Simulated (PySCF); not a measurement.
# CH2N+ (SMILES C#[NH+]): values from several kinds of calculation

```
quantity                         value                     level  conditions
--------------------------  ----------  ------------------------  ----------
highest occupied level       -21.15 eV  M06-2X/def2-TZVPD, PySCF         [1]
highest occupied level       -18.20 eV     PBE/def2-TZVPD, PySCF         [1]
mean static polarisability  13.0 bohr³  M06-2X/def2-TZVPD, PySCF         [1]
mean static polarisability  13.1 bohr³     PBE/def2-TZVPD, PySCF         [1]
orbital gap                   14.24 eV  M06-2X/def2-TZVPD, PySCF         [1]
orbital gap                    8.80 eV     PBE/def2-TZVPD, PySCF         [1]
```

[1] gas phase, geometry PBE0-D3(BJ)/def2-TZVPD.

Read each number with its level of theory.
